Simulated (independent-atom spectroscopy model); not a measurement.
X-ray reflectivity of WS₂ / NiO / CoSi₂ / Si

Simulated: specular X-ray reflectivity by Parratt recursion with Névot-Croce roughness and Henke factors; no beam divergence or background; θ is the grazing angle of incidence, not 2θ. Photon energy 17479.3 eV; layers from the top.

```csv
layer,density (g/cm³),thickness (nm),roughness of its top (nm)
WS₂,7.49,25.9,0.39
NiO,5.79,3.19,0.97
CoSi₂,4.37,13.1,0.65
Si,2.33,substrate,0.7
```

```tsv
θ (°)	log₁₀ R
0.06	-0.02
0.07	-0.03
0.08	-0.03
0.09	-0.04
0.1	-0.04
0.11	-0.05
0.12	-0.06
0.13	-0.07
0.14	-0.09
0.15	-0.11
0.16	-0.17
0.17	-0.31
0.18	-0.72
0.19	-0.93
0.2	-0.86
0.21	-1.21
0.22	-1.56
0.23	-1.40
0.24	-1.49
0.25	-1.71
0.26	-1.74
0.27	-1.80
0.28	-2.04
0.29	-2.13
0.3	-1.97
0.31	-2.00
0.32	-2.29
0.33	-2.56
0.34	-2.34
0.35	-2.22
0.36	-2.37
0.37	-2.71
0.38	-2.77
0.39	-2.60
0.4	-2.60
0.41	-2.76
0.42	-2.85
0.43	-2.80
0.44	-2.85
0.45	-3.08
0.46	-3.22
0.47	-3.00
0.48	-2.87
0.49	-2.95
0.5	-3.27
0.51	-3.54
0.52	-3.34
0.53	-3.19
0.54	-3.23
0.55	-3.37
0.56	-3.44
0.57	-3.44
0.58	-3.54
0.59	-3.71
0.6	-3.70
0.61	-3.52
0.62	-3.45
0.63	-3.58
0.64	-3.88
0.65	-4.03
```

The reflectivity stays below one half from 0.17° on. Away from its ends the grid shows 9 minima deeper than 0.02 in log₁₀ R, and log₁₀ R is -4.0 at 0.65°.
